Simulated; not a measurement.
Input and command of a calculation (plane waves; scalar-relativistic PAW potentials unless the input names others):

```yaml
crystal:
  lattice:
    - [5.3951321148, 0.0, 0.0]
    - [-2.6975660574, 4.6723214682, 0.0]
    - [0.0, 0.0, 6.7440510836]
  atoms:
    - { symbol: Ba, position: [0.3333333333, 0.6666666667, 0.0] }
    - { symbol: Ba, position: [0.6666666667, 0.3333333333, 0.0] }
    - { symbol: Al, position: [0.5, 0.0, 0.5] }
    - { symbol: Al, position: [0.5, 0.5, 0.5] }
    - { symbol: Al, position: [0.0, 0.5, 0.5] }
    - { symbol: C, position: [0.0, 0.0, 0.0] }
basis:
  ecutwfc: 500
kpoints:
  mp_grid: { grid: [12, 12, 6] }
hamiltonian:
  xc: r2scan
  pseudopotentials: { kind: nc }
scf:
  occupations: { method: gaussian, width: 0.1 }
  max_iter: 100
output:
  forces: true
  eigenvalues: true
  stress: true
magnetization:
  spin_polarized: true
  spin_orbit: true
```

```bash
dft run input.yaml --threads 1 --pin off --max-ram 2560MiB --backend cpu --events-out ev --progress --plain --runs-dir out
```

Task: What will the program do with this input?

Result: The program refuses it, because of spin-orbit coupling on scalar files and without noncollinear: true (magnetization: not typed → {"spin_polarized": true, "spin_orbit": true}; hamiltonian.pseudopotentials: not typed → {"kind": "nc"}). Without those keys it is accepted.

Abridged log:
```
Error: 2 input errors — fix all and re-run
  1. inconsistent input (magnetization.spin_orbit, magnetization.noncollinear): true requires noncollinear: true — spin–orbit coupling acts on 2-spinor wavefunctions; set both flags
  2. inconsistent input (magnetization.spin_orbit, hamiltonian.pseudopotentials.kind): true requires a fully-relativistic hamiltonian.pseudopotentials.kind (nc_fr or paw_fr), or kind: all_electron without datasets and paw, which then solves Dirac's equation on LAPW. paw_fr resolves this project's PAW files (source: dft) by j as it reads them
```